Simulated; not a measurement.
**How fast do states decay in the gap?**

For a tunnel junction or a leaky gate film, the slowest evanescent state at the electrodes' Fermi level sets the resistance.

The reference row is sapphire. The Fermi level is put at mid-gap. Of the planes computed for each crystal, the one with the slowest decay is listed. Wanted: the thickness for 8 decades of attenuation, and how many decades a 1.0 nm film gains over the reference.

Methods, by column (unnamed code with an older set of its potentials): plane, in the cell as filed, gap, decay constant k, slowest state: r²SCAN, complex band structure, on cells taken as filed or relaxed beforehand.

Working rules: decades per nm = 2k × 10 Å/ln 10 = 8.686 k; thickness = 8/(decades per nm); extra decades of a 1.0 nm film = 1.0 × (row − reference).

```tsv
crystal	plane, in the cell as filed	gap on the mesh (eV)	k at mid-gap (1/Å)	planes computed	slowest state	decades per nm	thickness (nm)	decades beyond the reference
Hf3N4 (I-43d)	(001)	1.38	0.183	2	at Γ	1.590	5.03	−1.8
GaAlN2 (P3m1, hP4)	(110)	3.37	0.221	3	at Γ	1.920	4.17	−1.5
AlN (zinc blende)	(110)	3.93	0.285	1	at Γ	2.476	3.23	−0.9
β-Si3N4	(111)	5.00	0.392	1	at Γ	3.405	2.35	0.0
sapphire (α-Al2O3), reference	(100)	6.76	0.394	1	at Γ	3.422	2.34	0.0
```

No claim is made that these are known or stable phases: GaAlN2 (P3m1, hP4). Cells under pressure at the level used (negative: too large): Hf3N4 −2 GPa, sapphire −7 GPa. Spin–orbit coupling is left out unless named; no shift is given for Hf3N4, GaAlN2 (P3m1, hP4).

Arithmetic for Hf3N4:

1. decades per nm: 8.686 × 0.183 = 1.590
2. thickness: 8/1.590 = 5.03 nm
3. decades beyond the reference: 1.0 × (1.590 − 3.422) = −1.8

For sapphire, step by step:

decades per nm: 8.686 × 0.394 = 3.422; thickness: 8/3.422 = 2.34 nm.

By decades per nm (highest first): sapphire (3.422 ± 0.21) ≈ β-Si3N4 (3.405 ± 0.20), AlN (2.476 ± 0.15), GaAlN2 (P3m1, hP4) (1.920 ± 0.12), Hf3N4 (1.590 ± 0.095). The ± follows from allowances picked for this note (decay constant k 6 %), carried to first order and added in quadrature; ≈ joins neighbours closer than their two ± added in quadrature. 0 of the 4 others clearly beat the reference on this figure.

The gaps are the functional's own, as a rule smaller than measured ones, and k shrinks with them; planes not computed could decay more slowly; interface matching and symmetry filtering by the electrodes are not included. Where several phases of a formula are at hand, those over 0.1 eV/atom above the lowest were not drawn (by r²SCAN where it compared them, else by the largest value; a layered or molecular lowest phase counts only with a dispersion term); other phases could lie lower still. Crystals of Pb, Bi, Tl or Hg, those whose gap spin–orbit coupling moves by over 0.3 eV, and those of Te, I or Sb with no such test at hand were not drawn. Rows were sampled with a lean to familiar crystals, related or not, whatever their agreement with measurement; tables with many equal figures were not kept. Limits of the draw: gap over 1 eV, no layered crystals, primitive or conventional cells alone; no unfamiliar magnets, and cubic perovskites only if shown or known to be stable. As a rule kept out of such tables: 4f compounds, open-shell compounds run without a Hubbard term, cells found unstable in the tests at hand, cells close to a higher symmetry, and runs set to a pressure or over 12 % in volume from the crystal's fullest run.
